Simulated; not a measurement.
# Data sheet: BaTiO₃ (DFT)

BaTiO3:
```
BaTiO3
1.0
    0.00000     2.82906    -2.83947
    0.00000     2.82906     2.83947
    3.94977     0.00000     0.00000
Ba Ti O
1 1 3
Direct
  0.99625   0.00375   0.00000
  0.48346   0.51654   0.50000
  0.50971   0.98135   0.50000
  0.01865   0.49029   0.50000
  0.51204   0.48796   0.00000
```

Space group Amm2 (No. 38); conventional cell a = 3.9498 Å, b = 5.6581 Å, c = 5.6789 Å, α = 90.00°, β = 90.00°, γ = 90.00°.

Method: PBEsol in a plane-wave PAW code. Structure relaxed to zero pressure with the same functional. Other levels are named where they apply.

Cell and energy:

| Item | Result |
|---|---|
| Volume per atom | 12.69 Å³ |
| Density | 6.10 g/cm³ |
| Formation energy from the elements (no fitted shifts) | -3180 meV/atom |

Electronic structure:

| Quantity | Value |
|---|---|
| Band gap | 2.15 eV (indirect) |
| Valence-band maximum | at T (k = 0.500, 0.500, 0.500 in fractions of the reciprocal vectors) |
| Conduction-band minimum | at Γ |
| Smallest direct gap on the standard path | 2.46 eV |
| Electron effective mass | 0.47, 0.76, 1.1 mₑ (principal values) |
| Electron effective mass with spin–orbit coupling | 0.47, 0.77, 1.1 mₑ (principal values) |
| HSE06 gap on the PBEsol cell | 3.64 eV |
| Gap with spin–orbit coupling | 2.15 eV |

Mechanics:

| Item | Value |
|---|---|
| Bulk modulus (Birch–Murnaghan fit) | 123 GPa |
| Pressure derivative B′ | 9.0 |

Dielectric response:

| Quantity | Result |
|---|---|
| Electronic dielectric constant ε∞ (DFPT) | 6.35 (xx), 6.10 (yy), 5.71 (zz) |
| Born charges (a third of the trace) | Ba +2.80, Ti +6.37, O -3.19 to -2.99 e |
| Largest static χ(2) component | 46 pm/V |

This is a known low-temperature phase of the composition, computed here at zero pressure and temperature. The PBEsol relaxation kept the symmetry of its start; its stability against distortions is not shown here. The run is not spin-polarised. The references are the lowest solids computed at this level, not always the standard phases (solids in place of the gases). Scalar-relativistic: spin–orbit coupling is off unless named, which matters more the heavier the elements.

Potentials: the earlier of the program's two PAW sets. The files were generated under PBE; for other functionals the program regenerates the frozen cores, and for LDA and PBEsol the local potential too.
